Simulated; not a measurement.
HfSiO4 (zircon type, space group I4_1/amd)

```yaml
crystal:
  lattice:
    - [-3.32276, 3.32276, 3.00706]
    - [3.32276, -3.32276, 3.00706]
    - [3.32276, 3.32276, -3.00706]
  atoms:
    - { symbol: O, position: [0.13473, 0.31892, 0.81581] }
    - { symbol: O, position: [0.61527, 0.93108, 0.68419] }
    - { symbol: O, position: [0.24689, 0.93108, 0.31581] }
    - { symbol: O, position: [0.50311, 0.31892, 0.18419] }
    - { symbol: O, position: [0.68108, 0.86527, 0.18419] }
    - { symbol: O, position: [0.06892, 0.75311, 0.68419] }
    - { symbol: O, position: [0.06892, 0.38473, 0.31581] }
    - { symbol: O, position: [0.68108, 0.49689, 0.81581] }
    - { symbol: Si, position: [0.50000, 0.50000, 0.00000] }
    - { symbol: Si, position: [0.25000, 0.75000, 0.50000] }
    - { symbol: Hf, position: [0.75000, 0.25000, 0.50000] }
    - { symbol: Hf, position: [0.00000, 0.00000, 0.00000] }
```

This relaxed cell (volume V₀) is scaled evenly in all directions, its shape held. The atoms relax within the cell's symmetry.

Computed with PBE (plane waves to 420 eV, PAW, scalar-relativistic). k mesh 6×6×6 (Γ-centred), Fermi-Dirac smearing 0.05 eV. Energies are smeared free energies. Compression counts positive. HfSiO4 is run without spin polarisation. HfSiO4 was relaxed with its symmetry unable to fall. Relaxed HfSiO4 has the space group of a phase filed in the COD or a table of measured cells, and wasn't matched to it further. Spin-orbit coupling is left out, though Hf is heavy. ΔE is measured from the relaxed starting cell.

Q: Give the computed ΔE (meV/atom) and P (GPa) at V/V₀ = 0.900, 0.920, 0.940, 0.960, 0.980, 1.020.

A: 
```tsv
V/V₀	ΔE (meV/atom)	P (GPa)
0.900	90.2	28.7
0.920	55.5	21.7
0.940	30.0	15.3
0.960	12.9	9.6
0.980	3.1	4.6
1.020	2.9	-4.1
```

(A scan under strain: stresses follow from slopes of the energy per volume, elastic moduli from its curvatures.)
